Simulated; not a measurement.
**PtAs2 (space group Pa-3), frozen-phonon scan**

Starting cell, PtAs₂ (space group Pa-3):

```xyz
12
Lattice="5.9435 0.0000 0.0000 0.0000 5.9435 0.0000 0.0000 0.0000 5.9435" Properties=species:S:1:pos:R:3 pbc="T T T"
As     2.2767     2.2767     2.2767
As     3.6668     3.6668     3.6668
As     0.6951     3.6668     5.2484
As     5.2484     2.2767     0.6951
As     5.2484     0.6951     3.6668
As     0.6951     5.2484     2.2767
As     3.6668     5.2484     0.6951
As     2.2767     0.6951     5.2484
Pt     0.0000     0.0000     0.0000
Pt     2.9717     0.0000     2.9717
Pt     2.9717     2.9717     0.0000
Pt     0.0000     2.9717     2.9717
```

The atoms are displaced by Q × the pattern below (from a DFPT mode at Γ, largest move 1; Q in Å), at fixed cell. It is one choice among 3 degenerate patterns.

```tsv
atom	x	y	z
As1	-0.037	-0.072	-0.312
As2	-0.037	-0.072	-0.312
As3	-0.037	-0.072	0.312
As4	-0.037	-0.072	0.312
As5	0.037	-0.072	-0.312
As6	0.037	-0.072	-0.312
As7	0.037	-0.072	0.312
As8	0.037	-0.072	0.312
Pt9	-0.150	0.055	-0.987
Pt10	-0.150	0.055	0.987
Pt11	0.150	0.055	-0.987
Pt12	0.150	0.055	0.987
```

Calculation: LDA (plane waves to 420 eV, PAW, scalar-relativistic). k mesh 5×5×5 (Γ-centred), Fermi-Dirac smearing 0.05 eV. Energies are smeared free energies. Stress and pressure are positive under compression. PtAs2 is run without spin polarisation. PtAs2 was relaxed with its symmetry unable to fall. Spin-orbit coupling is left out, though Pt is heavy. ΔE is measured from the undisplaced structure.

```json
[
 {"Q (Å)": "-0.180", "ΔE (meV/cell)": "1167", "−dE/dQ from forces (eV/Å)": "12.727", "P (GPa)": "1.82"},
 {"Q (Å)": "-0.150", "ΔE (meV/cell)": "814", "−dE/dQ from forces (eV/Å)": "10.735", "P (GPa)": "1.26"},
 {"Q (Å)": "-0.120", "ΔE (meV/cell)": "523", "−dE/dQ from forces (eV/Å)": "8.661", "P (GPa)": "0.81"},
 {"Q (Å)": "-0.090", "ΔE (meV/cell)": "295", "−dE/dQ from forces (eV/Å)": "6.536", "P (GPa)": "0.45"},
 {"Q (Å)": "-0.060", "ΔE (meV/cell)": "132", "−dE/dQ from forces (eV/Å)": "4.376", "P (GPa)": "0.20"},
 {"Q (Å)": "-0.030", "ΔE (meV/cell)": "33", "−dE/dQ from forces (eV/Å)": "2.194", "P (GPa)": "0.05"},
 {"Q (Å)": "0.000", "ΔE (meV/cell)": "0", "−dE/dQ from forces (eV/Å)": "0.000", "P (GPa)": "-0.01"},
 {"Q (Å)": "0.030", "ΔE (meV/cell)": "33", "−dE/dQ from forces (eV/Å)": "-2.194", "P (GPa)": "0.05"},
 {"Q (Å)": "0.060", "ΔE (meV/cell)": "132", "−dE/dQ from forces (eV/Å)": "-4.376", "P (GPa)": "0.20"},
 {"Q (Å)": "0.090", "ΔE (meV/cell)": "295", "−dE/dQ from forces (eV/Å)": "-6.536", "P (GPa)": "0.45"},
 {"Q (Å)": "0.120", "ΔE (meV/cell)": "523", "−dE/dQ from forces (eV/Å)": "-8.661", "P (GPa)": "0.81"},
 {"Q (Å)": "0.150", "ΔE (meV/cell)": "814", "−dE/dQ from forces (eV/Å)": "-10.735", "P (GPa)": "1.26"},
 {"Q (Å)": "0.180", "ΔE (meV/cell)": "1167", "−dE/dQ from forces (eV/Å)": "-12.727", "P (GPa)": "1.82"}
]
```

What the scan shows:

| Property | Result |
|---|---|
| Energy at Q = 0.180 Å | 1167 meV/cell |
| Space group of the distorted cell | Pca2_1 (No. 29), lowered from Pa-3 |
| Symmetry of the curve | even: the same for both signs |
| Shape of the curve | a single well with its minimum at or next to zero displacement |
| Harmonic wavenumber from the curvature (finite differences) | 154 cm⁻¹ |
| Wavenumber by perturbation theory (DFPT, on another k mesh) | 153 cm⁻¹ |

The 13 points together took about 12 core-minutes (a rough figure).

(A displaced cell: forces are minus the slopes of the energy, force constants its curvatures, and phonons follow from these.)
